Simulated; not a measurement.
SCF log, YbSi$_{2}$

The cell (6 atoms) is YbSi$_{2}$ as an experimental structure (space group P6/mmm, primitive cell doubled). The computed pressure is over 10 GPa in size, so the cell is far from the computed equilibrium volume. Source: COD entry 1541295; it may be a high-temperature, high-pressure or metastable form.

Computed with DFT, PBE, PAW, plane waves, scalar-relativistic.

The input:

```yaml
crystal:
  lattice:
    - [3.76189958, 0.0, 0.0]
    - [-1.88094979, 3.2579006, 0.0]
    - [0.0, 0.0, 8.184]
  atoms:
    - { symbol: Yb, position: [0.0, 0.0, 0.0], spin: 1.0 }
    - { symbol: Yb, position: [0.0, 0.0, 0.5], spin: -1.0 }
    - { symbol: Si, position: [0.33333333, 0.66666667, 0.25] }
    - { symbol: Si, position: [0.33333333, 0.66666667, 0.75] }
    - { symbol: Si, position: [0.66666667, 0.33333333, 0.25] }
    - { symbol: Si, position: [0.66666667, 0.33333333, 0.75] }
magnetization:
  spin_polarized: true
hamiltonian:
  xc: pbe
  pseudopotentials: { kind: paw }
basis:
  ecutwfc: 420
kpoints:
  mp_grid: { grid: [7, 7, 3] }
scf:
  occupations: { method: fermi_dirac, width: 0.1 }
  lower_state_search: "off"
output:
  forces: true
  stress: true
```

Launched as:
```sh
dft run input.yaml --threads 2 --pin off --max-ram 5120MiB --backend cpu --events-out ev --progress --plain --runs-dir out
```

Program output, abridged:

```
Pseudopotentials: kind: paw
Pseudopotential: Yb, paw, valence charge 24, recommended cutoff 420 eV (normal), Yb.paw
Pseudopotential: Si, paw, valence charge 4, recommended cutoff 420 eV (normal), Si.paw
Functional definition: PBE
Crystal: 6 atoms, lattice volume = 100.302 Å³
Basis set: ecut = 420 eV, 1983 PW (Γ), exchange–correlation on 54×54×120 points (8 copies of the dense FFT grid, shifted against one another)
Bands: 40, of which v1, the nominal top of the filled ones, is band 32 counted from 1 (31 counted from 0)
Symmetry: 24 space group operations
Space group: P6/mmm (ITA 191), of the structure as read, at distance tolerance 4.6e-5 Å
Magnetic group: BNS 191.242 (UNI 1472), of the structure as read, at distance tolerance 4.6e-5 Å
k-points: 16 of 147
Non-local potential: Yb, projectors of the file, l = 0: 3, l = 1: 2, l = 2: 2, l = 3: 3
Non-local potential: Si, projectors of the file, l = 0: 2, l = 1: 2, l = 2: 2
Initial density: superposition of atomic densities (chi_scale 0.1, normalization cell)
Starting moments: Σ|m| = 2 μB on 2 of 6 sites
Starting magnetic order: antiferromagnet; a translation exchanges its spin sublattices: spin-degenerate at every k-point
Initial wavefunctions: pseudopotential atomic-orbital guess
Functional: x = pbe(κ = 0.804, μ = 0.2195149727645171), c = pbe(β = 0.06672455060314922)
spin-down is spin-up translated by (0, 0, 0.5): one eigenproblem is solved per k-point and the antiferromagnetic symmetry of the starting moments is kept exactly by this SCF (crystal.symmetry.spin_inversion_symmetry: false solves both channels; [...]
SCF iter   1: F=—  HF=-30138.190286 eV  |F-HF|=—  |Δ(HF+E_count)|=         —  Δρ=1.39e-1 (↑1.39e-1 ↓1.39e-1)  dr2=6.66e1  dr2_m=2.97e0  M=0.000 μB ∫|m|=3.061 μB  β_m=1.00  ethr=3.10e-3  ⟨swp⟩=7.8  Hψ=3210  notcnv=0
preconditioner: auto → Kerker (q_TF=auto, 2.531 Å⁻¹)  [metal: Δε(μ)=0.035 eV  Ē_g=9.083 eV  σ=0.100 eV  W_gap=0.09  n_scr=36 (ndim 8)  ℏωp=28.7 eV  f_vac=0.000  D(μ)=19.19/eV (n_scr^D=350)]
spin=Collinear: Kerker preconditioning applied to the charge; magnetization (m = ρ↑ − ρ↓) channel mixes plain (no charge-response kernel on spin).
SCF iter   2: F=—  HF=-30149.163826 eV  |F-HF|=—  |Δ(HF+E_count)|=    1.10e1  Δρ=1.31e-1 (↑1.31e-1 ↓1.31e-1)  dr2=2.10e1  dr2_m=9.33e0  M=0.000 μB ∫|m|=0.203 μB  β_m=0.30  ethr=3.10e-3  ⟨swp⟩=4.3  Hψ=1937  notcnv=0
SCF iter   3: F=—  HF=-30135.510341 eV  |F-HF|=—  |Δ(HF+E_count)|=    1.37e1  Δρ=7.85e-2 (↑7.85e-2 ↓7.85e-2)  dr2=4.48e0  dr2_m=4.30e0  M=0.000 μB ∫|m|=0.207 μB  β_m=0.30  ethr=3.10e-3  ⟨swp⟩=4.4  Hψ=2008  notcnv=0  defer=9
SCF iter   4: F=—  HF=-30138.582955 eV  |F-HF|=—  |Δ(HF+E_count)|=    3.07e0  Δρ=1.38e-1 (↑1.38e-1 ↓1.38e-1)  dr2=6.75e1  dr2_m=1.35e0  M=0.000 μB ∫|m|=2.630 μB  β_m=1.00  ethr=3.10e-3  ⟨swp⟩=4.7  Hψ=2073  notcnv=0  defer=8
SCF iter   5: F=—  HF=-30135.403811 eV  |F-HF|=—  |Δ(HF+E_count)|=    3.18e0  Δρ=9.52e-2 (↑9.52e-2 ↓9.52e-2)  dr2=6.34e0  dr2_m=6.72e0  M=0.000 μB ∫|m|=0.240 μB  β_m=0.30  ethr=3.10e-3  ⟨swp⟩=4.0  Hψ=1845  notcnv=0
SCF iter   6: F=—  HF=-30135.314692 eV  |F-HF|=—  |Δ(HF+E_count)|=   8.91e-2  Δρ=6.79e-2 (↑6.79e-2 ↓6.79e-2)  dr2=3.86e0  dr2_m=3.30e0  M=0.000 μB ∫|m|=0.214 μB  β_m=0.30  ethr=3.10e-3  ⟨swp⟩=2.5  Hψ=869  notcnv=0  defer=3
SCF iter   7: F=—  HF=-30135.418958 eV  |F-HF|=—  |Δ(HF+E_count)|=   1.04e-1  Δρ=5.16e-2 (↑5.16e-2 ↓5.16e-2)  dr2=2.98e0  dr2_m=1.73e0  M=0.000 μB ∫|m|=0.150 μB  β_m=0.30  ethr=3.10e-3  ⟨swp⟩=1.2  Hψ=771  notcnv=0  defer=9
SCF iter   8: F=—  HF=-30135.269344 eV  |F-HF|=—  |Δ(HF+E_count)|=   1.50e-1  Δρ=3.67e-2 (↑3.67e-2 ↓3.67e-2)  dr2=1.65e0  dr2_m=8.59e-1  M=0.000 μB ∫|m|=0.132 μB  β_m=0.30  ethr=3.10e-3  ⟨swp⟩=2.1  Hψ=751  notcnv=0  defer=9
Mixer restart at iter 8: flushing history
spin-set hold released at iteration 8 (site moments contracting): the magnetisation degrees of freedom join the quasi-Newton model from the next iteration; the mixer history was flushed
SCF iter   9: F=—  HF=-30135.460032 eV  |F-HF|=—  |Δ(HF+E_count)|=   1.91e-1  Δρ=3.38e-2 (↑3.38e-2 ↓3.38e-2)  dr2=3.50e0  dr2_m=1.14e-1  M=0.000 μB ∫|m|=0.403 μB  β_m=0.22  ethr=2.58e-3  ⟨swp⟩=3.1  Hψ=1237  notcnv=0  defer=9
[... 1 iterations left out ...]
SCF iter  11: F=—  HF=-30135.127141 eV  |F-HF|=—  |Δ(HF+E_count)|=   6.62e-2  Δρ=1.80e-2 (↑1.80e-2 ↓1.80e-2)  dr2=1.41e-1  dr2_m=2.73e-1  M=0.000 μB ∫|m|=0.129 μB  β_m=0.10  ethr=1.32e-3  ⟨swp⟩=2.0  Hψ=881  notcnv=0  defer=3
SCF iter  12: F=—  HF=-30135.134544 eV  |F-HF|=—  |Δ(HF+E_count)|=   7.40e-3  Δρ=8.33e-3 (↑8.33e-3 ↓8.33e-3)  dr2=2.57e-2  dr2_m=5.36e-2  M=0.000 μB ∫|m|=0.098 μB  β_m=0.19  ethr=2.21e-4  ⟨swp⟩=2.2  Hψ=985  notcnv=0  defer=3
SCF iter  13: F=—  HF=-30135.167635 eV  |F-HF|=—  |Δ(HF+E_count)|=   3.31e-2  Δρ=1.21e-2 (↑1.21e-2 ↓1.21e-2)  dr2=4.90e-1  dr2_m=7.03e-3  M=0.000 μB ∫|m|=0.009 μB  β_m=0.20  ethr=4.01e-5  ⟨swp⟩=2.2  Hψ=1314  notcnv=0  defer=6  recentre
SCF iter  14: F=—  HF=-30135.207821 eV  |F-HF|=—  |Δ(HF+E_count)|=   4.02e-2  Δρ=1.52e-2 (↑1.52e-2 ↓1.52e-2)  dr2=8.24e-1  dr2_m=3.24e-3  M=0.000 μB ∫|m|=0.011 μB  β_m=0.31  ethr=4.01e-5  ⟨swp⟩=2.0  Hψ=1066  notcnv=0  defer=6
SCF iter  15: F=—  HF=-30135.129687 eV  |F-HF|=—  |Δ(HF+E_count)|=   7.81e-2  Δρ=7.29e-3 (↑7.29e-3 ↓7.29e-3)  dr2=1.74e-3  dr2_m=4.79e-2  M=0.000 μB ∫|m|=0.075 μB  β_m=0.33  ethr=4.01e-5  ⟨swp⟩=2.8  Hψ=1352  notcnv=0  defer=6
SCF iter  16: F=—  HF=-30135.142046 eV  |F-HF|=—  |Δ(HF+E_count)|=   1.24e-2  Δρ=1.54e-3 (↑1.54e-3 ↓1.54e-3)  dr2=9.39e-3  dr2_m=1.30e-4  M=0.000 μB ∫|m|=0.003 μB  β_m=0.42  ethr=2.72e-6  ⟨swp⟩=2.1  Hψ=1290  notcnv=0  defer=6
SCF iter  17: F=—  HF=-30135.141726 eV  |F-HF|=—  |Δ(HF+E_count)|=   3.20e-4  Δρ=1.10e-3 (↑1.10e-3 ↓1.10e-3)  dr2=4.94e-3  dr2_m=6.93e-5  M=0.000 μB ∫|m|=0.005 μB  β_m=0.36  ethr=2.72e-6  ⟨swp⟩=1.9  Hψ=962  notcnv=0  defer=6
SCF iter  18: F=—  HF=-30135.141310 eV  |F-HF|=—  |Δ(HF+E_count)|=   4.16e-4  Δρ=5.13e-5 (↑5.13e-5 ↓5.13e-5)  dr2=3.73e-6  dr2_m=1.13e-6  M=0.000 μB ∫|m|=0.001 μB  β_m=0.66  ethr=2.72e-6  ⟨swp⟩=2.4  Hψ=1056  notcnv=0  defer=6
SCF iter  19: F=—  HF=-30135.141369 eV  |F-HF|=—  |Δ(HF+E_count)|=   5.93e-5  Δρ=1.61e-5 (↑1.61e-5 ↓1.61e-5)  dr2=3.68e-7  dr2_m=1.10e-7  M=0.000 μB ∫|m|=0.000 μB  β_m=0.80  ethr=5.83e-9  ⟨swp⟩=2.7  Hψ=1253  notcnv=0  defer=6
SCF iter  20: F=—  HF=-30135.141370 eV  |F-HF|=—  |Δ(HF+E_count)|=   5.97e-7  Δρ=7.49e-6 (↑7.49e-6 ↓7.49e-6)  dr2=2.30e-7  dr2_m=7.37e-9  M=0.000 μB ∫|m|=0.000 μB  β_m=0.77  ethr=5.75e-10  ⟨swp⟩=2.2  Hψ=1155  notcnv=0  defer=6
iter 21 did not close the SCF: its close was put off for a magnetic moment that had not settled (scf_convergence_deferred on its scf_iter line)
SCF iter  21: F=-30135.141370 eV  HF=-30135.141370 eV  |F-HF|=1.17e-8  |Δ(HF+E_count)|=   2.46e-8  Δρ=1.85e-6 (↑1.85e-6 ↓1.85e-6)  dr2=1.26e-8  dr2_m=1.13e-10  M=0.000 μB ∫|m|=0.000 μB  β_m=0.89  ethr=1.56e-10  ⟨swp⟩=3.3  Hψ=2861  notcnv=0
SCF iter  22: F=-30135.141370 eV  HF=-30135.141370 eV  |F-HF|=8.55e-10  |Δ(HF+E_count)|=   1.20e-9  Δρ=5.03e-7 (↑5.03e-7 ↓5.03e-7)  dr2=1.16e-9  dr2_m=1.08e-12  M=0.000 μB ∫|m|=0.000 μB  ethr=1.97e-11  ⟨swp⟩=2.7  Hψ=1852  notcnv=0
WARN: the starting moments were not kept: the SCF closed with an absolute magnetisation of 2.9e-6 μB, where they sum to 2 μB in size (2 sites). That is at most 0.1 of that sum. Measured as dr2_m measures the in/out step, that magnetisation stands 8.9e-13 eV from none, at or under the dr2_threshold of 1.0e-7 eV: it is no larger than a step whose dr2_m would equal this threshold. The system may hold no moment; this SCF shows only that its start led to no more than that. [...]
SCF 1 converged in 22 iterations: F = -30135.141370 eV  dr2 = 1.16e-9
  greatest PAW one-centre occupation: 0.997 electrons in one spin orbital (limit 2), on the Yb atom at site 1 (counted from 0), in its partial waves of l = 0
SCF converged after 22 iterations
Magnetization: 0.0000 μB (32.0000 up, 32.0000 down)
Absolute magnetization: 0.0000 μB (∫|ρ↑−ρ↓|, with the PAW one-centre terms)
Spin contamination: 0.0000 ħ² per cell (⟨S²⟩ above its minimum at these occupations)
Per-site moments (μB) at R_I (Å): [(-2.2056e-7, 1.2308), (2.2056e-7, 1.2308), (7.7983e-19, 0.8959), (-7.7988e-19, 0.8959), (3.4962e-18, 0.8959), (-3.4962e-18, 0.8959)]
Free energy (F): -30135.141370 eV
Harris-Foulkes:  -30135.141370 eV  (|F-HF|=8.55e-10)
Internal energy: -30135.037812 eV  (E = F + TS)
E sigma→0 (E₀):  -30135.089591 eV
Entropy (-TS):   -0.103558 eV (-17.260 meV/atom)
Fermi energy:    14.112520 eV
--- Per-component energies (eV) ---
  E_band       = 277.311709
  E_kinetic    = 910.519313
  E_local      = -12601.542260  (includes V_loc(G=0)·N_el)
  E_nonlocal   = 1173.305806
  E_hartree    = 5580.968366
  E_xc         = -565.667858
  E_vxc        = -618.105921  (∫ρ·V_xc dr)
  E_paw        = -16742.224763  (= ΣΔE_a)
  E_vpaw       = 251.194326  (= ΣTr[D̂ρ^β])
  E_aug_tail   = 0.000029  (compensation charges beyond the density's cutoff)
  E_ewald      = -7890.396444
  E_smearing   = -0.103558  (= −TS)
  E_closure    = -0.000000  (closes the sum)
  Σ components = -30135.141370   (vs F -30135.141370, Δ=0.00e0)
--- Forces (eV/Å), atoms counted from 1 ---
  atom   1  Yb    -0.00000000    -0.00000000     0.00000000
  atom   2  Yb    -0.00000000    -0.00000000     0.00000000
  atom   3  Si     0.00000000     0.00000000     0.00000000
  atom   4  Si     0.00000000     0.00000000    -0.00000000
  atom   5  Si     0.00000000    -0.00000000     0.00000000
  atom   6  Si     0.00000000    -0.00000000    -0.00000000
  max |Σ_I F_I| component: 3.24e-17 eV/Å
--- Stress (GPa, compression-positive) ---
       23.815837       0.000000       0.000000
        0.000000      23.815837       0.000000
        0.000000       0.000000       0.875675
  P = ⅓ Tr σ = 16.1691 GPa (161.691 kbar)
```

Spin–orbit coupling is left out, so orbital moments of the f shell are missing. A semilocal functional without U tends to delocalise d and f electrons. The program warns that the starting moments weren't kept.

The run took 8.3 s on 2 threads of AMD EPYC (Zen 3), on a shared host, peak memory 0.47 GiB.
